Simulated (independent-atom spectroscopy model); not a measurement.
## X-ray reflectivity of Ga₂O₃ / SiC / MgO

Model calculation of the specular X-ray reflectivity by Parratt recursion with Névot-Croce roughness and Henke factors; no beam divergence or background; θ is the grazing angle of incidence, not 2θ. Photon energy 17479.3 eV; layers from the top.

| layer | density (g/cm³) | thickness (nm) | roughness of its top (nm) |
| --- | --- | --- | --- |
| Ga₂O₃ | 5.65 | 4.37 | 0.61 |
| SiC | 2.97 | 15.1 | 0.22 |
| MgO | 3.58 | substrate | 0.61 |

```csv
θ (°),log₁₀ R
0.07,-0.02
0.09,-0.03
0.11,-0.04
0.13,-0.73
0.15,-0.65
0.17,-0.94
0.19,-1.22
0.21,-1.32
0.23,-1.40
0.25,-1.57
0.27,-1.80
0.29,-2.01
0.31,-2.12
0.33,-2.23
0.35,-2.41
0.37,-2.69
0.39,-2.99
0.41,-3.20
0.43,-3.35
0.45,-3.61
0.47,-4.11
0.49,-4.68
0.51,-4.32
0.53,-4.12
0.55,-4.12
0.57,-4.12
0.59,-4.00
0.61,-3.87
0.63,-3.83
0.65,-3.88
0.67,-3.97
0.69,-4.04
0.71,-4.06
0.73,-4.09
0.75,-4.17
0.77,-4.32
0.79,-4.49
0.81,-4.65
0.83,-4.77
0.85,-4.91
0.87,-5.12
0.89,-5.42
0.91,-5.80
0.93,-6.12
0.95,-6.18
0.97,-5.98
0.99,-5.74
1.01,-5.57
1.03,-5.48
1.05,-5.46
1.07,-5.46
1.09,-5.45
1.11,-5.44
1.13,-5.43
1.15,-5.45
1.17,-5.51
1.19,-5.58
1.21,-5.66
1.23,-5.72
1.25,-5.78
```

The reflectivity stays below one half from 0.13° on. Away from its ends the grid shows 3 minima deeper than 0.02 in log₁₀ R, and log₁₀ R is -5.8 at 1.25°.
